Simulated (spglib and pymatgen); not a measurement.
## ZnS in R3m

Space group R3m, hexagonal axes (No. 160); a = b = 3.8061 Å, c = 28.0558 Å, α = β = 90.00°, γ = 120.00°

```tsv
atom	site	symmetry	x	y	z
Zn	3a	3m	0.0000	0.0000	0.0000
Zn	3a	3m	0.0000	0.0000	0.2223
Zn	3a	3m	0.0000	0.0000	0.4446
S	3a	3m	0.0000	0.0000	0.0833
S	3a	3m	0.0000	0.0000	0.5278
S	3a	3m	0.0000	0.0000	0.3054
```

Problem. Describe the stacking of atomic layers parallel to (110) and the surface mesh of an ideal cut.

Solution. Surface mesh 6.592 Å × 9.607 Å, angle 103.2°, area 61.65 Å². The stacking repeats (up to a lateral shift) every 1.903 Å. Layers (atoms within 0.1 Å grouped), per mesh:

```csv
layer,height (Å),atoms,gap to next (Å)
1,0.00,S3 Zn3,1.90
```

Coordinates from mp-555763 of the Materials Project (computed, not measured). By spglib and pymatgen, symprec 0.01 Å.
